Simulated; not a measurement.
Input, command and steps of a relaxation.

```yaml
crystal:
  lattice:
    - [0.0, 0.0, 3.764163957]
    - [-2.7028592513, -2.7028592513, 0.0]
    - [5.4057185026, -2.7028592513, 0.0]
  atoms:
    - { symbol: Fe, position: [0.0, 1.0, 0.0], spin: 3.16 }
    - { symbol: Fe, position: [0.0, 0.3333333333, 0.6666666667], spin: 3.16 }
    - { symbol: Fe, position: [0.0, 0.6666666667, 0.3333333333], spin: 3.16 }
    - { symbol: Au, position: [0.5, 0.1666666667, 0.3333333333] }
    - { symbol: Pt, position: [0.5, 0.5, 0.0], spin: 0.41 }
    - { symbol: Pt, position: [0.5, 0.8333333333, 0.6666666667], spin: 0.41 }
basis:
  ecutwfc: 420
kpoints:
  mp_grid: { grid: [10, 10, 10] }
hamiltonian:
  xc: pbesol
scf:
  occupations: { method: gaussian, width: 0.1 }
output:
  forces: true
  stress: true
  eigenvalues: true
  populations: true
magnetization:
  spin_polarized: true
relax:
  adjacent_minimum: "off"
  f_tol: 0.015
  max_steps: 60
  cell: { stress_tol: 0.15 }
```

```bash
dft run input.yaml --threads 1 --pin off --max-ram 2560MiB --backend cpu --events-out ev --progress --plain --runs-dir out
```

Method: DFT PBEsol, scalar-relativistic, plane waves, PAW.

Of 5 frames 4 are shown, positions in Å and forces in eV/Å; the SCF threshold varies from step to step. Steps run on the plane waves of an earlier cell, with a Pulay correction in the pressure. The basis is chosen afresh for the last frame, the zero of the energies, and at times for earlier ones too; energy and pressure step there, also at an unchanged geometry.

```xyz
6
Lattice="0.0000 0.0000 3.7642 -2.7029 -2.7029 0.0000 5.4057 -2.7029 0.0000" Properties=species:S:1:pos:R:3:forces:R:3 pbc="T T T" step=1 free_energy_over_end_meV_per_atom=2.92 pressure_GPa=-0.56
Fe   -2.7029   -2.7029    0.0000   -0.2438    0.2438    0.0000
Fe    2.7029   -2.7029    0.0000    0.2438   -0.2438    0.0000
Fe    0.0000   -2.7029    0.0000    0.0000    0.0000    0.0000
Au    1.3514   -1.3514    1.8821    0.0000    0.0000    0.0000
Pt   -1.3514   -1.3514    1.8821   -0.1784    0.1784    0.0000
Pt    1.3514   -4.0543    1.8821    0.1784   -0.1784    0.0000
6
Lattice="0.0000 0.0000 3.7790 -2.6934 -2.6934 0.0000 5.3828 -2.6895 0.0000" Properties=species:S:1:pos:R:3:forces:R:3 pbc="T T T" step=2 free_energy_over_end_meV_per_atom=0.50 pressure_GPa=0.39
Fe   -2.7099   -2.6768    0.0000   -0.0791    0.0791    0.0000
Fe    2.7073   -2.7073    0.0000    0.0791   -0.0791    0.0000
Fe   -0.0013   -2.6921    0.0000    0.0000    0.0000    0.0000
Au    1.3454   -1.3454    1.8895    0.0000    0.0000    0.0000
Pt   -1.3577   -1.3356    1.8895    0.1033   -0.1033    0.0000
Pt    1.3551   -4.0485    1.8895   -0.1033    0.1033    0.0000
6
Lattice="0.0000 0.0000 3.7833 -2.6951 -2.6951 0.0000 5.3857 -2.6906 0.0000" Properties=species:S:1:pos:R:3:forces:R:3 pbc="T T T" step=3 free_energy_over_end_meV_per_atom=0.00 pressure_GPa=-0.07
Fe   -2.7223   -2.6680    0.0000   -0.0036    0.0036    0.0000
Fe    2.7192   -2.7192    0.0000    0.0036   -0.0036    0.0000
Fe   -0.0015   -2.6936    0.0000    0.0000    0.0000    0.0000
Au    1.3460   -1.3460    1.8916    0.0000    0.0000    0.0000
Pt   -1.3528   -1.3423    1.8916   -0.0006    0.0006    0.0000
Pt    1.3498   -4.0449    1.8916    0.0006   -0.0006    0.0000
6
Lattice="0.0000 0.0000 3.7807 -2.6964 -2.6964 0.0000 5.3855 -2.6891 0.0000" Properties=species:S:1:pos:R:3:forces:R:3 pbc="T T T" step=5 free_energy_over_end_meV_per_atom=0.00 pressure_GPa=0.02
Fe   -2.7240   -2.6689    0.0000    0.0003   -0.0003    0.0000
Fe    2.7191   -2.7191    0.0000   -0.0003    0.0003    0.0000
Fe   -0.0025   -2.6940    0.0000    0.0000    0.0000    0.0000
Au    1.3458   -1.3458    1.8904    0.0000    0.0000    0.0000
Pt   -1.3534   -1.3430    1.8904   -0.0005    0.0005    0.0000
Pt    1.3485   -4.0449    1.8904    0.0005   -0.0005    0.0000
```

It took 6.6 min on 1 thread of Intel(R) Xeon(R) 6975P-C (Granite Rapids), with other jobs on the host, peak memory 1.5 GiB.

Spin-orbit coupling is left out, which matters for the bands of heavy elements. Only parallel moments were tried here.